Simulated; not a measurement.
N (α-N2), relaxed and computed with several functionals (plane waves, PAW).

| functional | a (Å) | gap (eV) |
|---|---|---|
| PBE+D3(BJ) | 5.667 | 7.41 |
| r²SCAN+D4 | 5.596 | 8.13 |
| r²SCAN | 5.780 | 8.28 |
| LDA | 5.223 | 6.87 |
| PBE | 6.155 | 7.69 |

Relaxed far from the usual cell of the phase: N, α-N2 with LDA; N, α-N2 with PBE. Gas or liquid at ambient conditions: N, α-N2. Weakly bound layers, chains or molecules computed without a dispersion correction, so cells and soft constants are ill determined: N, α-N2 with r²SCAN; N, α-N2 with LDA; N, α-N2 with PBE. All cells were relaxed under the symmetry of their starts (and spin orders); stability against distortions was not tested throughout.

Potentials: the later of the program's two PAW sets.

The program is a plane-wave DFT code.
